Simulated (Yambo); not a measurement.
Yambo run on a free-standing WSe₂ monolayer (symmetry P-6m2, slab cell 16.3 Å high). The wavefunctions are PBE (stringent potentials; pw.x of Quantum ESPRESSO, ONCV potentials, no spin-orbit coupling) ones on a 6×6×1 mesh (31 occupied bands); a = b = 3.287 Å, c = 16.300 Å, α = β = 90.00°, γ = 120.00°.

Yambo input:

```
rim_cut
gw0
dyson
el_el_corr
HF_and_locXC
ppa
em1d
rim_w
RandQpts= 1000000
RandGvec= 2 Ry
CUTGeo= "slab z"
EXXRLvcs= 104 Ry
VXCRLvcs= 416 Ry
Chimod= "HARTREE"
% BndsRnXp
 20 | 122 |
%
NGsBlkXp= 6 Ry
% LongDrXp
 1.0 | 1.0 | 0.0 |
%
RandGvecW= 1000 mRy
PPAPntXp= 27.2114 eV
% GbndRnge
 1 | 122 |
%
GTermKind= "none"
DysSolver= "n"
ExtendOut
% QPkrange
 5 | 5 | 32 | 32 |
 7 | 7 | 31 | 32 |
%
```

k points by index: 5 = (0.167, 0.167), 7 = K.

Resulting energies as the program prints them:

```
#    K-point    Band    Eo [eV]    E [eV]    E-Eo [eV]    Vxc [eV]    Vnlxc [eV]    Sc|Eo [eV]    Sc|E [eV]    dSc/dw|Eo [eV]    Re(Z)    Im(Z)
#
    5    32    1.649942    2.575436    0.925494    -14.53034    -10.52363    -2.779536    -3.081216    -8.866742    0.754220    -0.003307
    7    31    0.000000    0.267971    0.267971    -15.23301    -15.54871    0.673298    0.583673    -9.106167    0.749250    -0.003128
    7    32    1.669290    2.785163    1.115873    -16.28299    -11.94547    -2.840497    -3.221648    -9.291906    0.745436    -0.003208
```
(The two width columns are left out.) Convergence of these settings isn't established.

Geometry relaxed with PBE+D3(BJ).
